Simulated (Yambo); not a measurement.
Bethe-Salpeter results for MgAl2H8

```
CELL_PARAMETERS angstrom
      5.23273     0.00000     0.00000
     -2.61636     4.53168     0.00000
      0.00000     0.00000     6.04250
ATOMIC_POSITIONS crystal
  H  0.83244 0.16756 0.18992
  H  0.16756 0.83244 0.81008
  H  0.83244 0.66488 0.18992
  H  0.16756 0.33512 0.81008
  H  0.33512 0.16756 0.18992
  H  0.66488 0.83244 0.81008
  H  0.33333 0.66667 0.44043
  H  0.66667 0.33333 0.55957
  Mg 0.00000 0.00000 0.00000
  Al 0.33333 0.66667 0.70576
  Al 0.66667 0.33333 0.29424
```

The geometry is that of Materials Project entry mp-23709, symmetrised and not relaxed again.

BSE in Yambo on norm-conserving PBEsol (Quantum ESPRESSO, 84 Ry, no spin-orbit coupling) bands: 6×6×4 mesh, 7 valence and 8 conduction bands, static screening with 65 bands and a 3 Ry block, scissor 2.70 eV, Tamm-Dancoff; field along x.

```tsv
state	energy (eV)	states within 2 meV	relative strength	class	main transitions
1	6.50	2	< 0.01	dark	several band pairs
2	6.54	1	< 0.01	dark	VB → CB (94 %)
3	6.54	1	< 0.01	dark	VB → CB (92 %)
4	6.74	2	1.00	strong	VB → CB (67 %)
5	6.83	1	< 0.01	dark	VB → CB (97 %)
6	6.84	1	< 0.01	dark	VB → CB (79 %)
```

These are vertical excitations (zero momentum); the indirect quasiparticle gap, about 6.95 eV, is smaller than the direct one (7.28 eV on the GW mesh). The direct quasiparticle gap on this mesh is 7.22 eV; counted from there, state 1 is bound by 0.72 eV. On a 3×3×2 mesh the same difference is 0.91 eV, so it isn't converged.

Spin singlets only. Strengths are relative to the strongest of the lowest states of this run; strong means a line over 3 % of the spectrum's maximum, dark under 0.03 %. Absolute energies carry the error of the G0W0 scissor, whose convergence isn't established; the long-wavelength screening was taken along (1,1,1) although the crystal is anisotropic.

The structure is a Materials Project entry; no match was found in the copy of COD used, and its stability was not checked.

The distance between layers or molecules is the database entry's, not relaxed here. Functionals without dispersion can leave it too large, which widens gaps and weakens the response across layers: the numbers belong to this cell.
